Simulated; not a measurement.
Formation energies at 0 K from plane-wave PAW PBEsol, against the elements in the same set-up, with no fitted corrections:

```json
[
 {"phase": "SiGe, R-3m (Si on 6c, Ge on 6c)", "ΔH_f (eV/atom)": "0.012"},
 {"phase": "Si3Ge, P-4m2 (Si on 2g, Si on 1a, Ge on 1c)", "ΔH_f (eV/atom)": "0.010"}
]
```

### Question
Is SiGe3, P-4m2 (Si on 1a, Ge on 2g, Ge on 1c) stable against these phases and the elements? Estimate its formation energy too.

### Answer
Its ΔH_f is 0.013 eV/atom. The lowest competing mixture is 0.75 Ge + 0.25 Si (fractions of atoms) at 0.000 eV/atom, so it lies 13 meV/atom above it and would decompose. The full set behind this holds at least three quarters of the ordered compounds of these elements in the selection from the Crystallography Open Database that was checked; others could change the result.

Typed or built starts, not in the databases checked: SiGe3, P-4m2 (Si on 1a, Ge on 2g, Ge on 1c); SiGe, R-3m (Si on 6c, Ge on 6c); Si3Ge, P-4m2 (Si on 2g, Si on 1a, Ge on 1c). All cells were relaxed under the symmetry of their starts (and spin orders); stability against distortions was not tested throughout. Scalar-relativistic: spin–orbit coupling is off unless named, which matters more the heavier the elements.

Potentials: the later of the program's two PAW sets.

Formation energies count from the lowest solids of the elements computed at the same level, not from gases.
